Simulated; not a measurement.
According to DFT-PBEsol with PAW potentials, ZrSi in the orthorhombic phase (Cmcm; Zr on 4c, Si on 4c) relaxes to a = 3.729 Å, b = 9.881 Å, c = 3.743 Å. Its formation energy from the elements is -1.02 eV/atom, with no fitted shifts.

Electronic character: metallic (no gap). Gap from PBEsol with spin–orbit coupling: none (metallic).

An equation-of-state fit gives a bulk modulus of 152 GPa. Bader charges are Zr +1.15, Si -1.15 e.

The first step of the workflow began from a Materials Project structure, measured or hypothetical; the Crystallography Open Database files this formula in space group No. 63, but the cells were not matched. Whether it is the stable phase at ambient conditions was not checked. The PBEsol relaxation kept the symmetry of its start; its stability against distortions is not shown here. The run is not spin-polarised. The references are the lowest solids computed at this level, not always the standard phases. Spin–orbit coupling is left out wherever it is not named.

Potentials: the later of the program's two PAW sets.
